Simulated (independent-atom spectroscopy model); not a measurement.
Calculated for a thin film: kinematic factor at the mean atomic weight, Rutherford cross section in the laboratory frame with L'Ecuyer screening, area = atoms × cross section. Energy loss, isotope splitting and nuclear resonances are left out, resolution is ideal, and atoms about as light as the ion give no peak. Conditions: 1 MeV ⁴He ions, scattering angle 160°.

Task: Which composition gives this spectrum?

| energy (keV) | relative intensity |
| --- | --- |
| 615 | 43.8 |
| 741 | 50.1 |
| 871 | 100.0 |

In this model the signal per atom, relative to the largest, is 0.110 for the peak at 615, 0.250 for the peak at 741, 1.00 for the peak at 871.

A. Cr₂Cd₂S₅
B. Cr₂Cd₃S₅
C. Cr₂Cd₂S₃
D. Cr₂CdS₄

Result: D. Assignments: 615 S, 741 Cr, 871 Cd. Intensity over signal per atom gives S 43.8/0.110 ≈ 400, Cr 50.1/0.250 ≈ 200, Cd 100.0/1.00 ≈ 100, in the ratio 4 : 2 : 1.
